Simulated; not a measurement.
YOF in space group P4/nmm (No. 129; Y on 2c, O on 2b, F on 2a) at seven volumes, plane-wave PAW PBEsol, shape and atoms relaxed at each. One row is withheld.

```
V (Å³/atom)  P (GPa)  gap on the k-mesh (eV)
-----------  -------  ----------------------
11.941         15.66                    5.31
12.335          9.56                    5.28
12.729             ?                       ?
13.122          0.00                    5.05
13.516         -3.72                    4.94
13.910         -6.88                    4.85
14.303         -9.56                    4.76
```

Fit the shown pressures and predict the withheld one.

P = (3/2)B₀(x^(7/2) − x^(5/2))[1 + (3/4)(B′ − 4)(x − 1)] with x = (V₀/V)^(2/3). Least squares on the six rows gives V₀ = 13.122 Å³/atom, B₀ = 134 GPa, B′ = 4.46. At V = 12.729, x = 1.0205 and P = 4.36 GPa. The run itself gave 4.38 GPa.

Do the same for the gap.

A parabola in y = ln(V/V₀) gives E_g = 5.06 + (-3.3)y + (-3)y² eV; at y = -0.0304 the coefficients before rounding give 5.15 eV. The run gave 5.16 eV.

The workflow started from a Materials Project entry (that database holds measured and hypothetical structures alike); the Crystallography Open Database copy checked does not list it. COD files the formula under space group No. 166, so this cell is another polymorph or a model. Its standing as an ambient phase is unchecked. The PBEsol relaxation kept the symmetry of its start; whether a distortion lowers the energy is not shown. The run is not spin-polarised. Spin–orbit coupling is left out wherever it is not named.

Potentials: the later of the program's two PAW sets.
